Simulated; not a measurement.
TiSi$_{2}$ in space group Cmcm (No. 63; Si on 4c, Si on 4c, Ti on 4c) at seven volumes, the unnamed program at the LDA level (PAW), shape and atoms relaxed at each. One row is withheld.

| V (Å³/atom) | P (GPa) |
|---|---|
| 12.376 | 16.58 |
| 12.784 | ? |
| 13.192 | 4.69 |
| 13.600 | 0.00 |
| 14.008 | -3.97 |
| 14.416 | -7.34 |
| 14.824 | -10.25 |

**Question.** Fit the shown pressures and predict the withheld one.

**Answer.** P = (3/2)B₀(x^(7/2) − x^(5/2))[1 + (3/4)(B′ − 4)(x − 1)] with x = (V₀/V)^(2/3). Least squares on the six rows gives V₀ = 13.601 Å³/atom, B₀ = 143 GPa, B′ = 4.31. At V = 12.784, x = 1.0422 and P = 10.13 GPa. The run itself gave 10.16 GPa.

Symmetry was held in the LDA relaxation; of distortions, only those at the zone centre were tested. No spin polarisation was allowed.

Potentials: the later of the program's two PAW sets.
